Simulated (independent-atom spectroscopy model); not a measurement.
# X-ray reflectivity of PbS / In / WO₃ / MoS₂ / MgO

Simulated: specular X-ray reflectivity by Parratt recursion with Névot-Croce roughness and Henke factors; no beam divergence or background; θ is the grazing angle of incidence, not 2θ. Photon energy 10000 eV; layers from the top.

```tsv
layer	density (g/cm³)	thickness (nm)	roughness of its top (nm)
PbS	7.12	5.53	0.56
In	6.26	6.51	0.23
WO₃	6.33	32.1	0.64
MoS₂	4.63	18.1	0.52
MgO	3.58	substrate	0.24
```

(θ (°), log₁₀ R): (0.060, -0.01), (0.070, -0.02), (0.080, -0.02), (0.090, -0.02), (0.100, -0.02), (0.110, -0.03), (0.120, -0.03), (0.130, -0.03), (0.140, -0.04), (0.150, -0.04), (0.160, -0.05), (0.170, -0.05), (0.180, -0.06), (0.190, -0.06), (0.200, -0.07), (0.210, -0.08), (0.220, -0.09), (0.230, -0.10), (0.240, -0.12), (0.250, -0.16), (0.260, -0.26), (0.270, -0.40), (0.280, -0.49), (0.290, -0.55), (0.300, -0.73), (0.310, -0.87), (0.320, -0.86), (0.330, -0.95), (0.340, -1.16), (0.350, -1.31), (0.360, -1.34), (0.370, -1.41), (0.380, -1.54), (0.390, -1.61), (0.400, -1.64), (0.410, -1.75), (0.420, -1.91), (0.430, -1.93), (0.440, -1.82), (0.450, -1.80)

The reflectivity stays below one half from 0.27° on. Away from its ends the grid shows 1 minimum deeper than 0.02 in log₁₀ R, and log₁₀ R is -1.8 at 0.45°.
